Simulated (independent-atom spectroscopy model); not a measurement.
Peak areas are calculated for a homogeneous solid (computed cross sections, dipole angular factors, TPP-2M paths, tabulated binding energies of the elements, no chemical shifts). The TPP-2M gap parameter is set to 0, which shortens the paths if the solid is an insulator. Listed are full shells bound by more than 14 eV, with kinetic energy above 150 eV and area above 1 % of the strongest (a doublet is listed only if both partners pass the cuts on binding and kinetic energy, and then whole if its stronger partner passes 1 %); Auger lines and the 2s levels of N, O and F are left out, and shallow levels are bands in real solids. Conditions: photon energy 1486.7 eV, 60° between source and analyser; density 6.77 g/cm³.

Task: Every element of the compound shows at least one peak. Which elements are present, and in what ratio?

| binding energy (eV) | relative intensity |
| --- | --- |
| 26.3 | 6.5 |
| 49.9 | 2.3 |
| 153.6 | 82.6 |
| 188.0 | 14.3 |
| 293.2 | 28.1 |
| 333.5 | 12.6 |
| 414.2 | 10.3 |
| 1292.0 | 100.0 |
| 1333.0 | 62.1 |

In this model the signal per atom, relative to the largest, is 1.00 for the peak at 1292.0, 0.0356 for the peak at 188.0.

Result: DyB₄. Assignments: 26.3 Dy 5p, 49.9 Dy 5s, 153.6 Dy 4d, 188.0 B 1s, 293.2 Dy 4p3/2, 333.5 Dy 4p1/2, 414.2 Dy 4s, 1292.0 Dy 3d5/2, 1333.0 Dy 3d3/2. Intensity over signal per atom gives Dy 100.0/1.00 ≈ 100, B 14.3/0.0356 ≈ 400, in the ratio 1 : 4.
